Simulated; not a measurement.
La2O3:
```xyz
5
Lattice="3.9404 0.0000 0.0000 -1.9702 3.4125 0.0000 0.0000 0.0000 6.1875" Properties=species:S:1:pos:R:3 pbc="T T T"
La     1.9702     1.1375     4.6569
La     0.0000     2.2750     1.5306
O      1.9702     1.1375     2.1947
O      0.0000     2.2750     3.9928
O      0.0000     0.0000     0.0000
```

Relaxed with PBE.

### Question
Give charges and volumes of the independent atoms from Bader basins, DFT-PBE with PAW potentials.

### Answer


```json
[
 {"atom": "La1", "Bader charge (e)": "+2.02", "Bader volume (Å³)": "19.2"},
 {"atom": "O3", "Bader charge (e)": "-1.32", "Bader volume (Å³)": "14.4"},
 {"atom": "O5", "Bader charge (e)": "-1.39", "Bader volume (Å³)": "15.9"}
]
```

Space group P-3m1 (La2O3 or Ni2Al3 type). The cell was relaxed with PBE under the symmetry of its start; phonons on a q-mesh show no instability. Scalar-relativistic: spin–orbit coupling is off unless named, which matters more the heavier the elements.

Potentials: the later of the program's two PAW sets.
